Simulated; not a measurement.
Total density of states per atom from DFT-PBEsol with PAW potentials, in 0.25 eV bins, energy from the Fermi level:

```
E (eV) | states/eV/atom
    -7.85 | ####### 0.40
    -7.60 | ####### 0.39
    -7.35 | ###### 0.35
    -7.10 | ##### 0.25
    -6.85 | ####### 0.39
    -6.60 | ######### 0.49
    -6.35 | ##### 0.30
    -6.10 | ###### 0.33
    -5.85 | ####### 0.36
    -5.60 | ####### 0.39
    -5.35 | ###### 0.31
    -5.10 | ##### 0.27
    -4.85 | ####### 0.39
    -4.60 | ########### 0.61
    -4.35 | ######### 0.48
    -4.10 | ## 0.13
    -3.85 | ## 0.10
    -3.60 | ## 0.11
    -3.35 | ### 0.17
    -3.10 | ##### 0.30
    -2.85 | ########## 0.57
    -2.60 | ############### 0.85
    -2.35 | ############# 0.71
    -2.10 | ######### 0.49
    -1.85 | ############ 0.65
    -1.60 | ##################### 1.17
    -1.35 | ########################## 1.44
    -1.10 | ####################### 1.28
    -0.85 | ############################# 1.57
    -0.60 | ############################## 1.65
    -0.35 | ########################### 1.50
    -0.10 | ############## 0.78
     0.15 | ####### 0.40
     0.40 | #### 0.22
     0.65 | ##### 0.30
     0.90 | ######### 0.50
     1.15 | ########## 0.54
     1.40 | ###### 0.32
     1.65 | ##### 0.26
     1.90 | #### 0.20
     2.15 | #### 0.21
     2.40 | #### 0.24
     2.65 | ##### 0.25
     2.90 | ##### 0.28
     3.15 | ###### 0.32
     3.40 | ######### 0.47
     3.65 | ###### 0.36
     3.90 | ##### 0.25
     4.15 | ## 0.13
     4.40 | # 0.04
     4.65 |  0.00
     4.90 |  0.00
```

**Question.** Which compound is it?
A) TaN, Pm-3m (Ta on 3c, N on 3d)
B) HfN, rock salt
C) NiN2, P4/mbm (Ni on 2a, N on 4h)
D) GaN, CsCl type

**Answer.** C, NiN2, P4/mbm (Ni on 2a, N on 4h). Within 0.5 eV of the Fermi level: Ni 3d 79 %, N 2p 15 %. Projections are on Löwdin-orthogonalised atomic valence shells; empty p or d shells of many metals are not among them.

The start of the workflow was typed in or built on a structure type; neither database checked (COD, Materials Project) lists it. Its standing as an ambient phase is unchecked. The cell was relaxed with PBEsol under the symmetry of its start. At this level the phase is dynamically unstable (imaginary phonons). The workflow began spin-polarised and lost its moments. The volume moved by 24 % from the start of the relaxation. Its formation energy is positive at this level, so the cell may be metastable or incomplete.

Potentials: the earlier of the program's two PAW sets. The files were generated under PBE; for other functionals the program regenerates the frozen cores, and for LDA and PBEsol the local potential too.
